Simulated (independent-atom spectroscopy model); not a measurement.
# X-ray reflectivity of WSe₂ / SiC

Model calculation of the specular X-ray reflectivity by Parratt recursion with Névot-Croce roughness and Henke factors; no beam divergence or background; θ is the grazing angle of incidence, not 2θ. Photon energy 6930.3 eV; layers from the top.

| layer | density (g/cm³) | thickness (nm) | roughness of its top (nm) |
| --- | --- | --- | --- |
| WSe₂ | 8.75 | 12.2 | 0.98 |
| SiC | 3.21 | substrate | 0.92 |

```csv
θ (°),log₁₀ R
0.1,-0.02
0.15,-0.03
0.2,-0.04
0.25,-0.05
0.3,-0.07
0.35,-0.11
0.4,-0.19
0.45,-0.34
0.5,-0.65
0.55,-1.21
0.6,-2.07
0.65,-2.08
0.7,-1.85
0.75,-1.87
0.8,-2.05
0.85,-2.39
0.9,-2.94
0.95,-3.59
1,-3.36
1.05,-3.10
1.1,-3.05
1.15,-3.15
1.2,-3.38
1.25,-3.78
1.3,-4.41
1.35,-4.92
1.4,-4.49
1.45,-4.26
1.5,-4.23
1.55,-4.35
1.6,-4.59
1.65,-4.99
1.7,-5.66
1.75,-6.34
1.8,-5.78
1.85,-5.52
1.9,-5.48
1.95,-5.59
2,-5.83
2.05,-6.22
2.1,-6.88
2.15,-8.07
2.2,-7.25
2.25,-6.91
2.3,-6.85
2.35,-6.94
2.4,-7.16
2.45,-7.53
2.5,-8.14
```

The reflectivity stays below one half from 0.45° on. Away from its ends the grid shows 5 minima deeper than 0.02 in log₁₀ R, and log₁₀ R is -8.1 at 2.5°.
